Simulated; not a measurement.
ZnSnP₂:
```xyz
8
Lattice="-2.8512 2.8512 5.7179 2.8512 -2.8512 5.7179 2.8512 2.8512 -5.7179" Properties=species:S:1:pos:R:3 pbc="T T T"
Zn     0.0000     2.8512     2.8590
Zn     0.0000     0.0000     0.0000
Sn     2.8512     0.0000     2.8590
Sn     0.0000     0.0000     5.7179
P      1.2989     1.4256     1.4295
P     -1.4256     1.5522     4.2885
P      1.5522     1.4256     7.1474
P      4.2768     1.2989    -1.4295
```

Relaxed with PBE. Special points in fractions of this cell's reciprocal vectors: Γ (0.000, 0.000, 0.000); X (0.000, 0.000, 0.500); P (0.250, 0.250, 0.250); N (0.000, 0.500, 0.000); M (0.500, 0.500, -0.500); S (0.312, 0.688, -0.312); S0 (-0.312, 0.312, 0.312); R (-0.124, 0.124, 0.500); G (0.500, 0.500, -0.124).

### Question
List the band energies nearest the valence-band maximum at these points for PBE in a plane-wave PAW code.

### Answer
In eV from the valence-band maximum; about four levels below and three above (degenerate sets whole), none deeper than 8.9 eV; points with the same levels are listed once.

```csv
k,below,above
Γ,-2.40 -2.40 0.00 0.00 0.00,0.68 1.46 1.63
X,-1.04 -1.04 -0.76 -0.76,1.06 1.06 2.84 2.84
P,-1.04 -1.04 -1.01 -1.01,1.59 1.59 2.69 2.69
N,-2.16 -1.80 -1.41 -0.93,2.38 2.56 2.77
M,-1.63 -1.63 -1.30 -1.30,1.38 1.38 1.45 1.45
S,-2.09 -1.80 -1.07 -0.89,1.61 2.31 2.47
R,-1.16 -1.16 -1.03 -1.03,1.39 1.39 3.40 3.40
```

Space group I-42d (chalcopyrite). The PBE relaxation kept the symmetry of its start. Spin–orbit coupling is left out wherever it is not named.

Potentials: the later of the program's two PAW sets.
